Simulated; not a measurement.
**Phonons of ThTe2 in the rutile structure**

Level of theory: DFT, PBEsol, scalar-relativistic, no spin polarisation; plane waves to 420 eV with PAW datasets, Gaussian smearing of 0.05 eV. The datasets are the program's generated set soft_2.

```
CELL_PARAMETERS angstrom
7.27210 0.00000 0.00000
0.00000 7.27210 0.00000
0.00000 0.00000 4.61472
ATOMIC_POSITIONS crystal
Th 0.00000 0.00000 0.00000
Th 0.50000 0.50000 0.50000
Te 0.30145 0.30145 0.00000
Te 0.80145 0.19855 0.50000
Te 0.19855 0.80145 0.50000
Te 0.69855 0.69855 0.00000
```

The structure was built from a prototype; whether the compound forms in it isn't claimed.

Force constants come from finite displacements in a 1×1×2 supercell (the unit cell's 4×4×6 k-mesh, folded to it); the long-range dipole term is not included. Points in reciprocal vectors of this cell: Γ = (0.000, 0.000, 0.000), X = (0.000, 0.500, 0.000), M = (0.500, 0.500, 0.000), Z = (0.000, 0.000, 0.500), R = (0.000, 0.500, 0.500), A = (0.500, 0.500, 0.500).

The supercell isn't repeated along every axis, so wave vectors with a part along such an axis can't be had from it and are left out, and thermodynamic sums miss that dispersion.

Frequencies at the named points (cm⁻¹, imaginary ones negative):
```
point                                                         ω (cm⁻¹)
    Γ      -18 0 0 0 26 26 32 42 99 99 107 107 109 115 128 135 135 157
    Z  -18 -18 25 25 35 35 71 71 97 97 111 111 114 114 130 130 154 154
```

(1) Is the structure dynamically stable along this path, and where does the spectrum end?

Answer:

(1) No: a branch is imaginary, down to 18i cm⁻¹ at Z. The highest frequency is 157 cm⁻¹, at Γ. Points that don't fit the supercell are interpolated. The crystal has a gap, so without the dipole term Γ lacks its LO–TO splitting and the top of the spectrum may be off.

It took roughly 12 core-minutes on a shared host.

These numbers lack spin–orbit coupling.
